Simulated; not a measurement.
Values for one crystal, relaxed and computed with PBEsol in a plane-wave PAW code; other levels are named.

```yaml
volume_per_atom: 12.14 Å³
electronic_character: metallic (no gap)
Density of states at the Fermi level: 0.25 states/eV per atom (mean over ±0.08 eV)
Gap with spin–orbit coupling: none (metallic)
Bulk modulus (Birch–Murnaghan fit): 326 GPa
Pressure derivative B′: 4.4
Formation energy from the elements (no fitted shifts): -0.89 eV/atom
```

Question: Which of these materials gives this?
(A) Ge2Pt, MoSi2 or CaC2 type
(B) Si3W5, I4/mcm (Si on 4a, Si on 8h, W on 16k, W on 4b)
(C) BaSi2, P4_332 (Ba on 4a, Si on 8c)
(D) TaMoN, P4/nmm (Mo on 2c, Ta on 2c, N on 2c)

Answer: D, TaMoN, P4/nmm (Mo on 2c, Ta on 2c, N on 2c)

The workflow started from an entry of the Crystallography Open Database (COD). Whether it is the stable phase at ambient conditions was not checked. Symmetry was held in the PBEsol relaxation; whether a distortion lowers the energy is not shown. No spin polarisation was allowed. The references are the lowest solids computed at this level, not always the standard phases (solids in place of the gases). Spin–orbit coupling is left out wherever it is not named.

Potentials: the later of the program's two PAW sets.
